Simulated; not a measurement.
NbC (rock salt) is sheared across one {100} plane: the third cell vector gains the shift, so faults repeat every 6.7 Å. The cut lies between planes 2.24 Å apart; the cell height is held.

```
CELL_PARAMETERS angstrom
      3.17148     0.00000     0.00000
      0.00000     3.17148     0.00000
      1.58574     1.58574     6.72773
ATOMIC_POSITIONS crystal
  Nb 0.00000 0.00000 0.83333
  Nb 0.33333 0.33333 0.16667
  Nb 0.66667 0.66667 0.50000
  C  0.50000 0.50000 0.83333
  C  0.83333 0.83333 0.16667
  C  0.16667 0.16667 0.50000
```

In-plane vectors a = (3.171, 0.000) Å, b = (0.000, 3.171) Å, area 10.06 Å². The shift is s times the vector a (length 3.171 Å), so s = 1 restores the start. The shift is rigid: no atom relaxes. γ = [E(shift) − E(0)] / area.

Level of theory: PBE (plane waves to 420 eV, PAW, scalar-relativistic). k mesh 13×13×13 (Γ-centred), Fermi-Dirac smearing 0.05 eV. Energies are extrapolated to zero smearing. With partly filled bands, the k mesh leaves noise in γ, roughly 0.02 J/m² as judged from a few cases. Faults lie only 6.7 Å apart, and holding the cell height and the atoms raises γ above its relaxed value. NbC is run without spin polarisation. NbC was relaxed with its symmetry unable to fall. The zero of γ is zero shift. The last digit holds for this mesh only.

| s | γ (J/m²) |
|---|---|
| 0.000 | 0.00 |
| 0.083 | 0.26 |
| 0.167 | 0.96 |
| 0.250 | withheld |
| 0.333 | 2.72 |
| 0.417 | 3.32 |
| 0.500 | 3.56 |
| 0.583 | 3.32 |
| 0.667 | 2.72 |
| 0.750 | withheld |
| 0.833 | 0.96 |
| 0.917 | 0.26 |

Q: Fit a Fourier form (three harmonics of 1 − cos and sin) to the given rows and predict γ at s = 0.750.

A: Least squares on the 10 given rows: γ = (1.769)·[1 − cos(2πs)] + (0.042)·[1 − cos(4πs)], in J/m²; root-mean-square residual 0.009 J/m². At 0.750 the fit gives 1.85 J/m²; the calculation gives 1.86 J/m², so the interpolation is off by -0.01 (-0.5 %). 

(The slope of γ gives the shear force per area between the displaced halves; near zero shift its curvature is an elastic stiffness.)
